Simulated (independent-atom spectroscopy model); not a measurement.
ThCuPO: X-ray fluorescence

Material: ThCuPO, density 8.968 g/cm³ (from a DFT-relaxed cell). Calculated with the Sherman equation for a thick sample under monochromatic light: primary fluorescence only, ideal detector. Only a fixed set of main lines is modelled (Kα, Kβ; from Sc Lℓ, Lη, Lα, Lβ1-4,6,15, Lγ1-3; from Gd Mα and Mβ, which are rough), and Siegbahn partners within 80 eV are merged at their weighted mean. Lines under 1 keV or 0.3 % are left out.

Conditions: 59.54 keV photons, incidence 45°, take-off 45° from the surface.

```
energy (keV)  assignment  relative intensity  depth (μm)
       2.996    Th Mα1,2                 2.1         1.1
       3.147       Th Mβ                 1.7         1.2
       8.041    Cu Kα1,2                 5.7         3.6
       8.905    Cu Kβ1,3                0.98         4.6
      11.118       Th Lℓ                 4.0         6.2
      12.809      Th Lα2                 9.7         8.8
      12.968      Th Lα1                87.4         9.1
      14.511       Th Lη                 2.2          12
      14.970      Th Lβ6                 2.1          13
      15.619   Th Lβ2,15                31.1          14
      15.641      Th Lβ4                14.9          14
      16.202      Th Lβ1               100.0          15
      16.426      Th Lβ3                 8.1         8.5
      18.980      Th Lγ1                17.6          12
      19.304      Th Lγ2                 3.6          13
      19.505      Th Lγ3                 3.8          13
```

The depth is the 1/e sampling depth of each line in this geometry.

No peak is listed for P, O: its lines are not excited, lie outside the range or fall under the cut.
